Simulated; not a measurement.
The cell whose phonons are given is a generated cell of VSi2: the first start was made by placing the elements on the sites of a structure type, and the end was not matched to a known phase here, so it may be hypothetical.

Phonons of a relaxed structure of VSi2 by density-functional perturbation theory (low response-accuracy setting, no LO–TO term) at Γ and zone-boundary points with q components 0 or ½ of the primitive reciprocal vectors. Computed with PBEsol (plane waves to 420 eV, PAW, scalar-relativistic). Γ-centred k-mesh 16×16×6, Fermi–Dirac smearing 0.05 eV. The values are rounded to 5 cm⁻¹; in metals and narrow-gap cells they move by 10 % and more with mesh and smearing.

```
CELL_PARAMETERS angstrom
      2.76786     0.00000     0.00000
     -1.38393     2.39704     0.00000
      0.00000     0.00000     5.92369
ATOMIC_POSITIONS crystal
  V  0.00000 0.00000 0.00000
  Si 0.33333 0.66667 0.32569
  Si 0.66667 0.33333 0.67431
```

Space group P-3m1 (No. 164).

Question: Is this structure dynamically stable at those wavevectors?

Answer: No instability shows at these points (nothing beyond 15i cm⁻¹, the threshold used here). Other wavevectors were not sampled, so this does not prove stability.

Question: Give the phonon wavenumbers.

Answer: 
```
q                  wavenumbers (cm⁻¹; i marks imaginary)
-----------  -------------------------------------------
Γ                   0 (×3), 155 (×2), 220 (×2), 390, 405
M (½, 0, 0)   95, 155, 205, 245, 255, 290, 335, 360, 405
A (0, 0, ½)  100 (×2), 150 (×2), 210, 220 (×2), 275, 455
L (½, 0, ½)  115, 150, 220, 230, 235, 270, 345, 375, 390
```

No spin polarisation in the result. The relaxed primitive cell holds an odd number of electrons. A magnetic state may lie lower.
